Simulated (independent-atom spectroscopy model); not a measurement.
# X-ray reflectivity of Co / Hf / VO₂ / Al₂O₃

Simulated: specular X-ray reflectivity by Parratt recursion with Névot-Croce roughness and Henke factors; no beam divergence or background; θ is the grazing angle of incidence, not 2θ. Photon energy 8047.8 eV; layers from the top.

```
layer  density (g/cm³)  thickness (nm)  roughness of its top (nm)
   Co             8.44            11.2                       0.57
   Hf            11.81            14.9                       0.25
  VO₂             4.35            4.27                       0.34
Al₂O₃             3.95       substrate                       0.13
```

(θ (°), log₁₀ R): (0.080, -0.03), (0.110, -0.04), (0.140, -0.05), (0.170, -0.06), (0.200, -0.08), (0.230, -0.09), (0.260, -0.11), (0.290, -0.14), (0.320, -0.18), (0.350, -0.24), (0.380, -0.35), (0.410, -0.66), (0.440, -1.58), (0.470, -1.00), (0.500, -1.15), (0.530, -1.59), (0.560, -1.43), (0.590, -1.43), (0.620, -1.80), (0.650, -2.73), (0.680, -2.37), (0.710, -2.07), (0.740, -2.21), (0.770, -2.73), (0.800, -2.72), (0.830, -2.29), (0.860, -2.19), (0.890, -2.35), (0.920, -2.85), (0.950, -3.59), (0.980, -3.03), (1.010, -2.82), (1.040, -2.99), (1.070, -3.74), (1.100, -3.96), (1.130, -3.10), (1.160, -2.88), (1.190, -2.96), (1.220, -3.35), (1.250, -4.11), (1.280, -3.71), (1.310, -3.35), (1.340, -3.35), (1.370, -3.67), (1.400, -4.71), (1.430, -4.37), (1.460, -3.74), (1.490, -3.63), (1.520, -3.83), (1.550, -4.41)

The reflectivity stays below one half from 0.38° on. Away from its ends the grid shows 8 minima deeper than 0.02 in log₁₀ R, and log₁₀ R is -4.4 at 1.55°.
